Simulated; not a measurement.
Clean, relaxed (111) slab of Li (Fm-3m (No. 225)), 3 planes, outer planes Li (top) and Li (bottom):

```
CELL_PARAMETERS angstrom
3.05340 0.00000 0.00000
-1.52670 2.64432 0.00000
0.00000 0.00000 21.98619
ATOMIC_POSITIONS crystal
Li 0.66667 0.33333 0.38661
Li 0.33333 0.66667 0.49350
Li 0.00000 0.00000 0.60084
```

Computed with an electronic-structure code, DFT PBEsol, scalar-relativistic, plane waves, PAW. Cutoff 420 eV; k points 12×12×1 on the computed 3-atom cell (Γ-centred); Gaussian smearing, width 0.10 eV; no spin polarisation. A dipole correction removes the field between periodic images along c.

Each adsorbate, one a 1×1 cell of 8.1 Å², is relaxed from two or three sites of the top face, and its lowest end is kept. E_ads counts from the clean slab and the free, spin-polarised adsorbate; heights from the highest slab atom; Δp along +c.

Task: Order the adsorbates from strongest to weakest binding.
A. CO
B. CH
C. F
D. B

Result: C (-7.00 eV), B (-3.86 eV), D (-3.05 eV), A (-0.64 eV).

| adsorbate | lowest E_ads (eV) | bonded neighbours | height (Å) | Δp (e·Å) |
| --- | --- | --- | --- | --- |
| F | -7.00 | 3 | 0.01 | +0.067 |
| CH | -3.86 | 3 | 1.21 | -0.054 |
| B | -3.05 | 3 | 1.41 | -0.077 |
| CO | -0.64 | 3 | 1.44 | -0.099 |

Spin polarisation was left out, and a magnetic state may lie lower.

The reference crystal is the fcc form of Li, which isn't its usual structure.

Wall times, where recorded: PBEsol cell relaxation, 2.4 s on 2 threads of Arm Neoverse V2; PBEsol relaxation (15 runs, 2 to 5 atoms), 7.8 s to 2.8 min each on one thread (processor not recorded); PBEsol single point (2 runs), 2.4 to 2.8 min each on 1 to 4 threads (processor not recorded). Each time covers all that its run computed. Some hosts were shared with other jobs. The program was a development build.
